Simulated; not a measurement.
Input file for the unnamed code:

Unnamed-code input:
```yaml
crystal:
  lattice:
    - [3.1270638757, 0.0, 0.0]
    - [-1.5635319379, 2.7081167556, 0.0]
    - [0.0, 0.0, 12.1673813959]
  atoms:
    - { symbol: W, position: [0.3333333333, 0.6666666667, 0.25] }
    - { symbol: W, position: [0.6666666667, 0.3333333333, 0.75] }
    - { symbol: S, position: [0.3333333333, 0.6666666667, 0.6216122904] }
    - { symbol: S, position: [0.6666666667, 0.3333333333, 0.3783877096] }
    - { symbol: S, position: [0.6666666667, 0.3333333333, 0.1216122904] }
    - { symbol: S, position: [0.3333333333, 0.6666666667, 0.8783877096] }
kpoints:
  mp_grid: { grid: [10, 10, 3] }
basis: { xc_grid: 2 }
hamiltonian:
  xc: lda
  pseudopotentials: { paw: { folder: ./paw }, kind: paw }
scf:
  occupations: { method: gaussian, width: 0.01 }
relax:
  f_tol: 0.002
  max_steps: 60
  cell: { stress_tol: 0.015 }
output: { eigenvalues: true }
```

Output (shortened):

```
Relaxation: its limit of steps is 60 (relax.max_steps)
Pseudopotentials: kind: paw
Pseudopotential: W, paw, valence charge 14
Pseudopotential: S, paw, valence charge 6
Functional definition: SPW92
Crystal: 6 atoms, lattice volume = 103.039 Å³
Basis set: ecut = 420 eV, 2009 PW (Γ), exchange–correlation on 48×48×180 points (8 copies of the dense FFT grid, shifted against one another)
Bands: 32, of which v1, the nominal top of the filled ones, is band 26 counted from 1 (25 counted from 0)
Symmetry: 24 space group operations
Space group: P63/mmc (ITA 194), of the structure as read, at distance tolerance 4.7e-5 Å
k-points: 28 of 300
PAW frozen core: W, regenerated for the run's functional, and the local potential with it
PAW frozen core: S, regenerated for the run's functional, and the local potential with it
Initial density: superposition of atomic densities (chi_scale 0.1, normalization cell, long waves kept (reshape's long-wave potential 0.03 eV rms))
Initial wavefunctions: pseudopotential atomic-orbital guess
Eigensolver: davidson
Functional: x = slater, c = lda
all-band conjugate gradients solve this SCF's bands
SCF 1 converged in 8 iterations: F = -23745.055759 eV  dr2 = 4.78e-8
relax step   1: F+E_penalty+E_count = -23745.05575871 eV  Δ(F+E_penalty+E_count) = +0.000e0 eV  max|allowed force component| = 2.064e-4 eV/Å  Δτ_max = 0.0000 Å  P = -0.019 GPa  Ω = 103.039 Å³  (8 SCF iters, dr2 threshold 1.00e-7 eV, accepted)
density extrapolation: transplant  |δρ|_rms = 3.261e-2 e/Å³  SAD shift = 1.311e-3 e/Å³
Crystal: 6 atoms, lattice volume = 102.908 Å³
Initial density: handed on by an earlier stage of this run
Initial wavefunctions: those handed on with the density
SCF 2 converged in 7 iterations: F = -23745.055813 eV  dr2 = 2.09e-11
relax step   2: F+E_penalty+E_count = -23745.05581272 eV  Δ(F+E_penalty+E_count) = -5.402e-5 eV  max|allowed force component| = 2.777e-3 eV/Å  Δτ_max = 0.0018 Å  P = +0.011 GPa  Ω = 102.908 Å³  energy of the carried Pulay correction = +4.882e-5 eV  (7 SCF …
density extrapolation: transplant  |δρ|_rms = 3.263e-2 e/Å³  SAD shift = 4.753e-4 e/Å³
Crystal: 6 atoms, lattice volume = 102.961 Å³
SCF 3 converged in 6 iterations: F = -23745.055797 eV  dr2 = 9.50e-11
relax step   3: F+E_penalty+E_count = -23745.05579713 eV  Δ(F+E_penalty+E_count) = +1.559e-5 eV  max|allowed force component| = 4.955e-4 eV/Å  Δτ_max = 0.0007 Å  P = -0.003 GPa  Ω = 102.961 Å³  energy of the carried Pulay correction = +2.921e-5 eV  (6 SCF …
Crystal: 6 atoms, lattice volume = 102.961 Å³
Initial wavefunctions: pseudopotential atomic-orbital guess (no wavefunctions were taken with the density)
SCF 4 converged in 7 iterations: F = -23745.055768 eV  dr2 = 4.84e-12
relax step   4: F+E_penalty+E_count = -23745.05576791 eV  Δ(F+E_penalty+E_count) = +2.922e-5 eV  max|allowed force component| = 4.894e-4 eV/Å  Δτ_max = 0.0000 Å  P = -0.003 GPa  Ω = 102.961 Å³  stress off target by 8.11e-3 GPa  SCF on the basis re-selected at …
SCF converged after 7 iterations
Free energy (F): -23745.055768 eV
Harris-Foulkes:  -23745.055768 eV  (|F-HF|=2.55e-11)
Internal energy: -23745.055768 eV  (E = F + TS)
E sigma→0 (E₀):  -23745.055768 eV
Fermi energy:    12.452542 eV
--- Per-component energies (eV) ---
  E_band       = -361.679769
  E_kinetic    = 1276.537380
  E_local      = -3332.624802  (includes V_loc(G=0)·N_el)
  E_nonlocal   = 103.947874
  E_hartree    = 1382.887533
  E_xc         = -888.029319
  E_vxc        = -799.351868  (∫ρ·V_xc dr)
  E_paw        = -18956.849360  (= ΣΔE_a)
  E_vpaw       = -375.963642  (= ΣTr[D̂ρ^β])
  E_aug_tail   = 0.000302  (compensation charges beyond the density's cutoff)
  E_ewald      = -3332.104664
  E_core_change = 1.179289  (= ΣΔE_core)
  E_smearing   =  0.000000  (= −TS)
  E_closure    = 0.000000  (closes the sum)
  Σ components = -23745.055768   (vs F -23745.055768, Δ=0.00e0)
--- Forces (eV/Å), atoms counted from 1 ---
  atom   1  W      0.00000000     0.00000000     0.00000000
  atom   2  W      0.00000000     0.00000000     0.00000000
  atom   3  S      0.00000000     0.00000000    -0.00048938
  atom   4  S      0.00000000     0.00000000     0.00048938
  atom   5  S      0.00000000     0.00000000    -0.00048938
  atom   6  S      0.00000000     0.00000000     0.00048938
  max |Σ_I F_I| component: 2.78e-17 eV/Å
--- Stress (GPa, compression-positive) ---
       -0.008114       0.000000       0.000000
        0.000000      -0.008114       0.000000
        0.000000       0.000000       0.006136
  P = ⅓ Tr σ = -0.0034 GPa (-0.034 kbar)
  The stress holds the Pulay correction. Without it, at fixed plane waves, as pw.x and ABINIT print it: P = -0.0634 GPa
  The stress includes an estimate of the error left by incomplete SCF convergence (largest component  0.0000 GPa; it does not cover the PAW one-centre terms).
--- Band table (eV; the first three rows and the last of 28) ---
  k-point 0: bands = ["-62.5424", "-62.5424", "-26.8387", "-26.8387", "-26.6202", "-26.6202", "-26.6202", "-26.6202", "-3.8045", "-3.5360", "-2.2031", "-1.6841", "4.1077", "5.2956", "7.9395", "8.4064", "8.4064", "8.4214", "8.4214", "9.6898", "9.6898", …
  k-point 1: bands = ["-62.5424", "-62.5424", "-26.8387", "-26.8387", "-26.6202", "-26.6202", "-26.6202", "-26.6202", "-3.7487", "-3.6171", "-2.0635", "-1.8070", "4.3501", "4.9210", "8.4101", "8.4101", "8.4176", "8.4176", "8.4689", "9.5176", "9.7049", …
  k-point 2: bands = ["-62.5403", "-62.5403", "-26.8314", "-26.8313", "-26.6603", "-26.6603", "-26.6295", "-26.6295", "-3.6265", "-3.3577", "-2.1270", "-1.6305", "4.3172", "5.5036", "7.6890", "7.9673", "7.9982", "8.5774", "8.6024", "9.0712", "9.4161", …
  k-point 27: bands = ["-62.5181", "-62.5181", "-26.9434", "-26.9434", "-26.8567", "-26.8567", "-26.7533", "-26.7533", "-1.0545", "-1.0308", "-0.9684", "-0.9464", "5.3041", "5.3877", "5.5414", "5.5764", "6.8504", "6.8529", "7.1844", "7.2621", "7.9659", …
  band table: 32 of 32 bands, residual norms ≤ 1.0e-3 eV
--- Relaxed structure (3 steps of the walk, 3 accepted, 1 SCFs on fresh bases) ---
  F+E_penalty+E_count = -23745.05576791 eV   max|allowed force component| = 4.894e-4 eV/Å   (the final SCF, on the basis selected at the relaxed cell)
to start a new deck from the relaxed geometry:
  cell:  # Å, volume = 102.9607 Å³
    - [3.127128739057052, 2.8867940662756865e-11, 0.0]
    - [-1.5635643695535264, 2.7081729289133722, 0.0]
    - [0.0, 0.0, 12.15763790721379]
  atoms:
    - { symbol: W, position: [0.33333333333333337, 0.6666666666666666, 0.25000000000000006] }
    - { symbol: W, position: [0.6666666666666666, 0.3333333333333333, 0.7500000000000001] }
    - { symbol: S, position: [0.33333333333333337, 0.6666666666666666, 0.6215182561992008] }
    - { symbol: S, position: [0.6666666666666666, 0.3333333333333333, 0.37848174380079935] }
    - { symbol: S, position: [0.6666666666666666, 0.3333333333333333, 0.12151825619920069] }
    - { symbol: S, position: [0.33333333333333337, 0.6666666666666666, 0.8784817438007995] }
```

Cost: around 15 core-seconds (rough) on shared cores.

Space group P6_3/mmc. The LDA relaxation kept the symmetry of its start. No spin polarisation was allowed. A crystal of weakly bound layers computed without a dispersion correction: the cell and the soft elastic constants depend strongly on that. Scalar-relativistic: spin–orbit coupling is off unless named, which matters more the heavier the elements.

Potentials: the earlier of the program's two PAW sets. The files were generated under PBE; for other functionals the program regenerates the frozen cores, and for LDA and PBEsol the local potential too.

The unnamed code is a plane-wave DFT program.
